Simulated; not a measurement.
TiS₂ (CdI2 type)

```xyz
3
Lattice="3.4100 0.0000 0.0000 -1.7050 2.9531 0.0000 0.0000 0.0000 5.7408" Properties=species:S:1:pos:R:3 pbc="T T T"
Ti     0.0000     0.0000     0.0000
S      0.0000     1.9688     1.4060
S      1.7050     0.9844     4.3349
```

The slice is a (-1 1 0 2) plane (indices of the conventional cell) through the point (0.667, 0.333, 0.755) (fractional), spanned by u = [110] and v = [1 -1 1] in vectors of this cell: u (3.41 Å) and v (8.24 Å, at 90° to u). It covers one period; positions are fractions (u, v).

The numbers are results of r2SCAN+rVV10 (plane waves to 500 eV, PAW, scalar-relativistic), not measurements. k mesh 16×16×8. Near the nuclei the fields are pseudised (PAW); where an atom keeps semicore shells as valence, they peak there. The relaxation of TiS2 began in P3m1 and ended in this group. TiS2 is run without spin polarisation. TiS2 was relaxed with its symmetry unable to fall.

Task: Predict the map of the valence electron density on the slice.

Result: 
```
v \ u  0.00  0.10  0.20  0.30  0.40  0.50  0.60  0.70  0.80  0.90
-----  ----  ----  ----  ----  ----  ----  ----  ----  ----  ----
0.88   -0.4  -0.5  -0.7  -1.0  -1.3  -1.4  -1.3  -1.0  -0.7  -0.5
0.75   -1.2  -1.2  -1.4  -1.5  -1.7  -1.7  -1.7  -1.5  -1.4  -1.2
0.62   -0.1  -0.2  -0.4  -0.8  -1.2  -1.4  -1.2  -0.8  -0.4  -0.2
0.50   -0.2  -0.3  -0.6  -0.9  -1.2  -1.3  -1.2  -0.9  -0.6  -0.3
0.38    0.0  -0.2  -0.6  -0.7  -0.7  -0.7  -0.7  -0.7  -0.6  -0.2
0.25    0.7   0.5  -0.1  -0.6  -0.7  -0.7  -0.7  -0.6  -0.1   0.5
0.12   -0.2  -0.3  -0.5  -0.8  -1.0  -1.1  -1.0  -0.8  -0.5  -0.3
0.00   -3.0  -0.1   0.0  -0.3  -0.7  -0.9  -0.7  -0.3   0.0  -0.1
```

Values: log₁₀ of the valence density in e/Å³. The scale is logarithmic, as a density can span decades between atoms and voids; values under 0.001 e/Å³ are set to 0.001.
